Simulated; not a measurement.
SnO₂ in space group Pbcn (No. 60; Sn on 4c, O on 8d) at seven volumes, DFT-PBE with PAW potentials, shape and atoms relaxed at each. One row is withheld.

| V (Å³/atom) | P (GPa) | gap on the k-mesh (eV) |
|---|---|---|
| 11.223 | 19.21 | 1.93 |
| 11.593 | ? | ? |
| 11.963 | 5.46 | 1.31 |
| 12.333 | 0.00 | 1.00 |
| 12.703 | -4.63 | 0.69 |
| 13.073 | -8.53 | 0.42 |
| 13.443 | -11.76 | 0.17 |

Question: Fit the shown pressures and predict the withheld one.

Answer: Third-order Birch–Murnaghan: P = (3/2)B₀(x^(7/2) − x^(5/2))[1 + (3/4)(B′ − 4)(x − 1)] with x = (V₀/V)^(2/3). Least squares on the six rows gives V₀ = 12.333 Å³/atom, B₀ = 165.6 GPa, B′ = 4.39. At V = 11.593, x = 1.0421 and P = 11.74 GPa. The run itself gave 11.84 GPa.

Question: Do the same for the gap.

Answer: A parabola in y = ln(V/V₀) gives E_g = 1.00 + (-9.8)y + (2)y² eV; at y = -0.0619 that is 1.61 eV. The run gave 1.62 eV.

This is a known high-pressure phase of the composition, computed here at the pressures in the table, without thermal motion. Symmetry was held in the PBE relaxation; its stability against distortions is not shown here. Spin–orbit coupling is left out wherever it is not named.

Potentials: the earlier of the program's two PAW sets.
